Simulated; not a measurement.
SiGe as a hypothetical ordered (001) superlattice, five Si layers alternating with five Ge layers (space group I-4m2, No. 119; Pearson symbol tI20), under volume change, DFT-r²SCAN with PAW potentials, shape and atoms relaxed at each volume.

```json
[
 {"V (Å³/atom)": "19.477", "E − E(relaxed) (meV/atom)": "54.1", "P (GPa)": "9.80", "gap on the k-mesh (eV)": "0.36"},
 {"V (Å³/atom)": "20.119", "E − E(relaxed) (meV/atom)": "22.7", "P (GPa)": "5.99", "gap on the k-mesh (eV)": "0.42"},
 {"V (Å³/atom)": "20.761", "E − E(relaxed) (meV/atom)": "5.4", "P (GPa)": "2.75", "gap on the k-mesh (eV)": "0.47"},
 {"V (Å³/atom)": "21.403", "E − E(relaxed) (meV/atom)": "0.0", "P (GPa)": "0.00", "gap on the k-mesh (eV)": "0.52"},
 {"V (Å³/atom)": "22.045", "E − E(relaxed) (meV/atom)": "?", "P (GPa)": "?", "gap on the k-mesh (eV)": "?"},
 {"V (Å³/atom)": "22.687", "E − E(relaxed) (meV/atom)": "18.2", "P (GPa)": "-4.29", "gap on the k-mesh (eV)": "0.60"},
 {"V (Å³/atom)": "23.330", "E − E(relaxed) (meV/atom)": "?", "P (GPa)": "?", "gap on the k-mesh (eV)": "?"}
]
```

**Question.** Complete the blanks.

**Answer.** 
- 22.045, E − E(relaxed) (meV/atom): 4.8
- 22.045, P (GPa): -2.33
- 22.045, gap on the k-mesh (eV): 0.57
- 23.330, E − E(relaxed) (meV/atom): 38.8
- 23.330, P (GPa): -5.95
- 23.330, gap on the k-mesh (eV): 0.63

**Question.** What does a third-order Birch–Murnaghan fit give for V₀, B₀ and B′?

**Answer.** V₀ = 21.40 Å³/atom, B₀ = 84.0 GPa, B′ = 4.5.

**Question.** How does the gap respond to pressure near equilibrium?

**Answer.** dE_g/d ln V ≈ 1.5 eV, so dE_g/dP = −(dE_g/d ln V)/B₀ ≈ -18 meV/GPa (for the gap sampled on this mesh).

The start of the workflow was typed in or built on a structure type; neither database checked (COD, Materials Project) lists it. Its standing as an ambient phase is unchecked. The r²SCAN relaxation kept the symmetry of its start; whether a distortion lowers the energy is not shown. Spin–orbit coupling is left out wherever it is not named.

Potentials: the later of the program's two PAW sets.
